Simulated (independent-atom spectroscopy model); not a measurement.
**X-ray reflectivity of CoSi₂ / GaN**

Model calculation of the specular X-ray reflectivity by Parratt recursion with Névot-Croce roughness and Henke factors; no beam divergence or background; θ is the grazing angle of incidence, not 2θ. Photon energy 8047.8 eV; layers from the top.

```
layer  density (g/cm³)  thickness (nm)  roughness of its top (nm)
CoSi₂             4.56             5.4                       0.51
  GaN             6.15       substrate                       0.21
```

| θ (°) | log₁₀ R |
| --- | --- |
| 0.1 | -0.02 |
| 0.15 | -0.03 |
| 0.2 | -0.05 |
| 0.25 | -0.07 |
| 0.3 | -0.12 |
| 0.35 | -0.78 |
| 0.4 | -1.64 |
| 0.45 | -2.14 |
| 0.5 | -2.37 |
| 0.55 | -2.43 |
| 0.6 | -2.46 |
| 0.65 | -2.50 |
| 0.7 | -2.56 |
| 0.75 | -2.64 |
| 0.8 | -2.74 |
| 0.85 | -2.86 |
| 0.9 | -3.01 |
| 0.95 | -3.17 |
| 1 | -3.36 |
| 1.05 | -3.58 |
| 1.1 | -3.83 |
| 1.15 | -4.09 |
| 1.2 | -4.33 |
| 1.25 | -4.46 |
| 1.3 | -4.45 |
| 1.35 | -4.38 |
| 1.4 | -4.31 |
| 1.45 | -4.27 |
| 1.5 | -4.26 |
| 1.55 | -4.29 |
| 1.6 | -4.34 |
| 1.65 | -4.42 |
| 1.7 | -4.52 |
| 1.75 | -4.66 |
| 1.8 | -4.84 |
| 1.85 | -5.07 |
| 1.9 | -5.35 |
| 1.95 | -5.74 |
| 2 | -6.25 |
| 2.05 | -6.51 |

The reflectivity stays below one half from 0.35° on. Away from its ends the grid shows 1 minimum deeper than 0.02 in log₁₀ R, and log₁₀ R is -6.5 at 2.05°.
